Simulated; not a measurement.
The relaxed structure here is a generated cell of Cd: the first start was made by placing the elements on the sites of a structure type, and the end was not matched to a known phase here, so it may be hypothetical. Known forms of Cd include space group No. 194.

One stationary structure of Cd. Space group I4/mmm (No. 139), AFLOW prototype A_tI2_139_a (A_a). Calculation: r2SCAN (plane waves to 500 eV, PAW, scalar-relativistic).

```xyz
1
Lattice="-1.9544 1.9544 1.4569 1.9544 -1.9544 1.4569 1.9544 1.9544 -1.4569" Properties=species:S:1:pos:R:3 pbc="T T T"
Cd     0.0000     0.0000     1.4569
```

```yaml
volume_per_atom: 22.26 Å³
band_gap: zero (metallic)
Density of states at the Fermi level: about 0.29 states/eV/atom (0.05 eV Fermi–Dirac broadening, 20×20×20 k-mesh)
shortest_distances: Cd–Cd 2.91 Å
k-mesh: 20×20×20
```

No spin polarisation in the result.

The run could not lose the symmetry of its start: the end is stationary, and may be a saddle point rather than a minimum.
